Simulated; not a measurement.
Level of theory: DFT PBE, scalar-relativistic, plane waves, PAW, and for the lanthanide a 4f-in-core norm-conserving potential. All cells share a 660 eV cutoff and Γ-centred k meshes spaced at most about 0.3 Å⁻¹ (about 0.25 or finer for metals, 2π included). No spin polarisation.

Temperature and zero-point effects are left out.

Two forms of PrZrPd were relaxed alike.

A.

```
Pr Zr Pd
1.0
     4.73902    0.00000    0.00000
    -2.36951    4.10411    0.00000
     0.00000    0.00000    7.58609
Pr Zr Pd
2 2 2
Cartesian
  0.0000 0.0000 3.7930
  0.0000 0.0000 0.0000
  0.0000 2.7361 1.8965
  2.3695 1.3680 5.6896
  0.0000 2.7361 5.6896
  2.3695 1.3680 1.8965
```

B.

```
Pr Zr Pd
1.0
     4.53358    0.00000    0.00000
    -2.26679    3.92620    0.00000
     0.00000    0.00000    4.38621
Pr Zr Pd
1 1 1
Cartesian
  0.0000 0.0000 0.0000
  0.0000 2.6175 2.1931
  2.2668 1.3087 2.1931
```

Task: Which would you expect to be lower, and how large is the difference?

Result: B is lower, by 15 meV/atom. A has space group P6_3/mmc (No. 194), 24.6 Å³/atom and no gap on its mesh; B has space group P-6m2 (No. 187), 26.0 Å³/atom and no gap. Counting all near atoms (those within 1.25 times the shortest distance at each site; a plus sign parts nearer from farther groups), A has Pr 12+2, Zr 3+6, Pd 3+6 and B has Pr 12, Zr 3, Pd 3. The lower one is the more open, so pressure narrows the difference. In A, Pr is surrounded by 6 Pd at 3.33 Å, 6 Zr at 3.33 Å and 2 Pr at 3.79 Å; Zr has 3 Pd at 2.74 Å and 6 Pr at 3.33 Å; around Pd lie 3 Zr at 2.74 Å and 6 Pr at 3.33 Å. In B, Pr is surrounded by 6 Pd at 3.41 Å, 6 Zr at 3.41 Å and 8 Pr at 4.39–4.53 Å; Zr is surrounded by 3 Pd at 2.62 Å and 6 Pr at 3.41 Å; Pd is surrounded by 3 Zr at 2.62 Å and 6 Pr at 3.41 Å. Both come from invented guesses.

The k mesh leaves some 4 meV/atom of noise in the energy of each metallic cell. Cells relaxed within their symmetry can be saddle points.

The lanthanide is trivalent by construction, without f bands, f moments or other valences.
